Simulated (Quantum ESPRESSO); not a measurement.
## Band energies of SnS$_{2}$

```
SnS2
1.0
    3.66963     0.00000     0.00000
   -1.83482     3.17800     0.00000
    0.00000     0.00000    11.64411
S Sn
4 2
Cartesian
  1.83482   1.05933   8.75499
  0.00000   2.11866   2.93293
  0.00000   0.00000  11.62130
  0.00000   0.00000   5.79924
  0.00000   2.11866   7.27847
  1.83482   1.05933   1.45642
```

norm-conserving PBE (stringent potentials; Quantum ESPRESSO, 102 Ry, scalar-relativistic); path ΓMKΓALHA,LM,KH; energies in eV from the valence-band maximum.

| k (1/Å) | point | band 30 | band 31 | band 32 | band 33 | band 34 | band 35 | band 36 | band 37 |
|---|---|---|---|---|---|---|---|---|---|
| 0.00 | Γ | -0.49 | -0.49 | -0.33 | -0.33 | -0.01 | 1.70 | 2.96 | 3.49 |
| 0.20 |  | -0.85 | -0.76 | -0.43 | -0.22 | 0.00 | 2.30 | 2.92 | 4.03 |
| 0.40 |  | -1.51 | -1.38 | -0.48 | -0.19 | -0.07 | 2.41 | 2.71 | 4.39 |
| 0.79 |  | -2.04 | -1.10 | -0.73 | -0.39 | -0.34 | 1.26 | 1.70 | 4.40 |
| 0.99 | M | -2.30 | -1.01 | -0.77 | -0.43 | -0.37 | 1.06 | 1.51 | 4.32 |
| 1.56 | K | -3.31 | -1.53 | -1.04 | -1.04 | -0.37 | 2.48 | 2.48 | 5.22 |
| 1.75 |  | -2.76 | -1.73 | -0.92 | -0.85 | -0.46 | 2.33 | 2.55 | 5.11 |
| 2.13 |  | -1.59 | -1.19 | -0.96 | -0.81 | -0.14 | 2.39 | 2.76 | 5.28 |
| 2.32 |  | -1.07 | -0.80 | -0.67 | -0.61 | -0.02 | 2.67 | 2.78 | 4.77 |
| 2.51 |  | -0.71 | -0.54 | -0.44 | -0.36 | 0.00 | 2.27 | 2.94 | 3.99 |
| 2.70 | Γ | -0.49 | -0.49 | -0.33 | -0.33 | -0.01 | 1.70 | 2.96 | 3.49 |
| 2.70 | A | -0.79 | -0.40 | -0.40 | -0.40 | -0.40 | 2.47 | 2.47 | 3.56 |
| 2.87 |  | -0.94 | -0.55 | -0.55 | -0.33 | -0.33 | 2.65 | 2.65 | 3.95 |
| 3.19 |  | -1.87 | -0.59 | -0.59 | -0.37 | -0.37 | 2.28 | 2.28 | 4.76 |
| 3.36 |  | -2.22 | -0.67 | -0.67 | -0.47 | -0.47 | 1.83 | 1.83 | 4.68 |
| 3.69 | L | -2.32 | -0.93 | -0.93 | -0.57 | -0.57 | 1.44 | 1.44 | 4.43 |
| 3.88 |  | -2.37 | -1.08 | -1.08 | -0.64 | -0.64 | 1.83 | 1.83 | 4.95 |
| 4.26 | H | -3.46 | -0.94 | -0.94 | -0.93 | -0.93 | 2.33 | 2.33 | 5.88 |
| 4.39 |  | -3.19 | -1.17 | -1.17 | -0.71 | -0.71 | 2.34 | 2.34 | 5.69 |
| 4.51 |  | -2.75 | -1.40 | -1.40 | -0.50 | -0.50 | 2.39 | 2.39 | 5.45 |
| 4.77 |  | -1.83 | -1.40 | -1.40 | -0.28 | -0.28 | 2.54 | 2.54 | 5.24 |
| 4.89 |  | -1.42 | -1.14 | -1.14 | -0.28 | -0.28 | 2.63 | 2.63 | 5.11 |
| 5.15 |  | -0.86 | -0.69 | -0.69 | -0.33 | -0.33 | 2.75 | 2.75 | 4.33 |
| 5.27 |  | -0.80 | -0.52 | -0.52 | -0.35 | -0.35 | 2.59 | 2.59 | 3.81 |
| 5.40 | A | -0.79 | -0.40 | -0.40 | -0.40 | -0.40 | 2.47 | 2.47 | 3.56 |
| 5.40 | L | -2.32 | -0.93 | -0.93 | -0.57 | -0.57 | 1.44 | 1.44 | 4.43 |
| 5.67 | M | -2.30 | -1.01 | -0.77 | -0.43 | -0.37 | 1.06 | 1.51 | 4.32 |
| 5.67 | K | -3.31 | -1.53 | -1.04 | -1.04 | -0.37 | 2.48 | 2.48 | 5.22 |
| 5.94 | H | -3.46 | -0.94 | -0.94 | -0.93 | -0.93 | 2.33 | 2.33 | 5.88 |

The PBE gap is indirect, 1.06 eV, from 83 % of the way from K to Γ to M; the smallest direct gap is 1.43 eV. Another valence extremum on the path lies within 0.02 eV, too close to call.

Spin-orbit splittings are left out.

Geometry relaxed with PBE+D3(BJ).

This is not the ordinary phase of the substance; no match was found in the copy of COD used, and its stability was not checked.
